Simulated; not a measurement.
**CsCl-type AcP**

Computed with an electronic-structure code (plane waves, PAW, 600 eV cutoff): PBEsol, scalar-relativistic, no spin polarisation, 8×8×8 k-mesh, Gaussian smearing of 0.05 eV; PAW files: the program's generated set soft_2.

```
Ac P
1.0
     3.71387    0.00000    0.00000
     0.00000    3.71387    0.00000
     0.00000    0.00000    3.71387
Ac P
1 1
Direct
  0.00000 0.00000 0.00000
  0.50000 0.50000 0.50000
```

The start was a prototype's sites filled with these elements, not a measured cell.

The cell has space group Pm-3m (read at 0.01 Å). In it the stress is -0.01, -0.01, -0.01, 0.00, 0.00, 0.00 GPa and the largest force component 0.000 eV/Å. Each change below starts from this cell, without further relaxation. Stress is in GPa, positive in compression, in the order xx, yy, zz, yz, xz, xy; energies are counted from the cell above and are free energies with the smearing's entropy, which match forces and stress in a metal.

Problem. What happens when atom 1 (Ac) is moved by 0.08 Å along x?

Solution. The energy changes by 2.2 meV per cell, and the force on it along the shift is -0.083 eV/Å (−F/u = 1.04 eV/Å²). Stress: -0.09, 0.23, 0.23, 0.00, 0.00, 0.00.
```tsv
atom	Fx (eV/Å)	Fy	Fz
Ac1	-0.083	0.000	0.000
P2	0.083	0.000	0.000
```
In a harmonic crystal the energy would rise by −½F·u = ½ × 1.04 × 0.08² eV = 3.3 meV, so the response isn't harmonic at this size, the electronic state shifts or, in a metal, the mesh is too coarse for so small an energy.

Problem. What stress follows from an engineering strain of 2 % in yy, atoms carried along?

Solution. -0.76, -2.67, -0.76, 0.00, 0.00, 0.00 GPa; the energy changes by 8.2 meV per cell.
The change of the stress over the strain gives a clamped-atom stiffness of about 133 GPa for this component, a secant value that lies under the elastic constant in tension and over it in compression, by several per cent for each per cent of strain.
In a harmonic crystal the energy would rise by V(½Cε² − σ₀ε), with σ₀ the stress of the unstrained cell, = 8.6 meV, close to the run's value; the rest is anharmonic or numerical.

No spin–orbit coupling, a notable omission for heavy elements.

Cost: 3 timed runs behind this (PBEsol single point; inputs of 2 atoms) needed 1.9 to 3.9 s of wall time each, on 4 threads (processor not recorded). The program was a development build.
